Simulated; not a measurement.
## How far is this SiB6 from the hull?

Theory: DFT PBE, scalar-relativistic, plane waves, PAW. Settings: cutoff 420 eV, Γ-centred meshes spaced at most about 0.3 Å⁻¹, and about 0.25 Å⁻¹ or finer for metals (2π included), Gaussian smearing. No spin polarisation.

Energies over the elements count from the elements' standard structures at the same level, with no fitted energy shifts.

Temperature and zero-point effects are left out.

The competitors are the elements and 2 reference phases of this chemical system (from databases or known types: SiB3, SiB6), relaxed at the same level; other known phases may be missing.

The candidate was reached from: random cell.

```
Si B
1.0
     2.29965    1.32770    3.69134
    -2.29965    1.32770    3.69134
     0.00000   -2.65541    3.69134
Si B
1 6
Direct
  0.67861 0.67861 0.67861
  0.85657 0.85657 0.85657
  0.11523 0.74931 0.11523
  0.11523 0.11523 0.74931
  0.74931 0.11523 0.11523
  0.49922 0.49922 0.49922
  0.35118 0.35118 0.35118
```

Question: Where does it stand against these competitors?

Answer: Not stable. Its formation energy is 0.846 eV/atom. The lowest competing mixture at this composition is this:

```
phase    space group             source  share of atoms  ΔE_f (eV/atom)
    B              -            element          0.4286           0.000
 SiB3  Imma (No. 74)  Materials Project          0.5714          -0.040
```

The mixture lies at -0.023 eV/atom, and the candidate lies 0.87 eV/atom above it. The candidate matches no cell in the subsets of the Crystallography Open Database and the Materials Project at hand. The margin is far too high for a likely synthesis. The Crystallography Open Database lists this formula in another space group (No. 221). It holds B–B nets (shortest 1.64 Å).
